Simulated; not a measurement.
Computed with an electronic-structure code (plane waves, PAW, 600 eV cutoff): PBEsol, scalar-relativistic, no spin polarisation, 8×8×8 k-mesh, Gaussian smearing of 0.05 eV; PAW files: the program's generated set soft_2.

A compound XTl3 has these computed properties.

```json
{
  "Space group": "Fm-3m (No. 225)",
  "Conventional cell": "a = 7.844 Å, b = 7.844 Å, c = 7.844 Å, α = 90.00°, β = 90.00°, γ = 90.00°",
  "Volume": "30.17 Å³/atom",
  "Band gap": "zero (metallic)",
  "Density of states at the Fermi level": "0.52 states/(eV·atom)",
  "f electrons (orthogonalised atomic orbitals)": "X 0.48",
  "Formation energy from the elements (0 K, uncorrected)": "-0.25 eV/atom",
  "Bulk modulus (Birch–Murnaghan)": "42 GPa"
}
```

Sites: X on 4a, Tl on 4b, Tl on 8c.

Task: Which element is X?
A. Pa
B. Fr
C. Ra
D. Ac

Result: D. X is Ac, so the compound is AcTl3.

This is a trial structure made by placing the elements on a prototype's sites, so it needn't be the stable form.

The equation of state has an unusual shape (B0′ outside 2.8 to 7.5), so B0 is less sure. These numbers lack spin–orbit coupling.

Time and hardware: 5 of the runs behind this (PBEsol single point; inputs of 4 atoms) took 3.8 to 17 s of wall time each (median 4 s), on 4 threads (processor not recorded). The program was a development build.
